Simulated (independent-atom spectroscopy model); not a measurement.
**X-ray reflectivity of Al₂O₃ / GaN**

Model calculation of the specular X-ray reflectivity by Parratt recursion with Névot-Croce roughness and Henke factors; no beam divergence or background; θ is the grazing angle of incidence, not 2θ. Photon energy 17479.3 eV; layers from the top.

| layer | density (g/cm³) | thickness (nm) | roughness of its top (nm) |
| --- | --- | --- | --- |
| Al₂O₃ | 3.4 | 1.72 | 0.26 |
| GaN | 6.15 | substrate | 0.5 |

(θ (°), log₁₀ R): (0.100, -0.02), (0.150, -0.10), (0.200, -1.30), (0.250, -1.94), (0.300, -2.43), (0.350, -2.86), (0.400, -3.27), (0.450, -3.67), (0.500, -4.07), (0.550, -4.43), (0.600, -4.69), (0.650, -4.79), (0.700, -4.80), (0.750, -4.79), (0.800, -4.79), (0.850, -4.82), (0.900, -4.86), (0.950, -4.92), (1.000, -5.00), (1.050, -5.09), (1.100, -5.19), (1.150, -5.29), (1.200, -5.41), (1.250, -5.53), (1.300, -5.66), (1.350, -5.79), (1.400, -5.93), (1.450, -6.06), (1.500, -6.18), (1.550, -6.30), (1.600, -6.42), (1.650, -6.53), (1.700, -6.63), (1.750, -6.73), (1.800, -6.82), (1.850, -6.91), (1.900, -7.00), (1.950, -7.09), (2.000, -7.19), (2.050, -7.28), (2.100, -7.38), (2.150, -7.48), (2.200, -7.57), (2.250, -7.68), (2.300, -7.78), (2.350, -7.88), (2.400, -7.99), (2.450, -8.09), (2.500, -8.20), (2.550, -8.30)

The reflectivity stays below one half from 0.2° on. Away from its ends the grid shows no minima deeper than 0.02 in log₁₀ R, and log₁₀ R is -8.3 at 2.55°.
